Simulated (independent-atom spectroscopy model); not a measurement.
Electron backscattering and penetration of NdAlCu₄

Material: NdAlCu₄, density 7.059 g/cm³ (from a DFT-relaxed cell). Monte Carlo simulation with 6000 electron tracks, free-atom Dirac elastic cross sections and the Joy-Luo stopping power; no straggling, secondaries or channelling.

Input settings:

```yaml
task: "sem"
elements: ["Nd", "Al", "Cu"]
counts: [1, 1, 4]
density: 7.059   # g/cm^3
beam_energy: [7, 10, 50]   # keV
tilt: 45   # deg
```

Beam tilt 45° from the normal.

```csv
beam (keV),backscatter coefficient,mean exit energy / beam energy,depth holding 99 % of tracks (nm),median deposition depth (nm),radius holding 90 % of exits (nm)
7,0.44,0.74,230,61,140
10,0.45,0.74,400,110,240
50,0.46,0.76,5700,1600,3400
```

Run: 1.9 s of CPU time on 1 thread of Intel(R) Xeon(R) Processor @ 2.60GHz (shared host), peak memory 0.87 GiB.
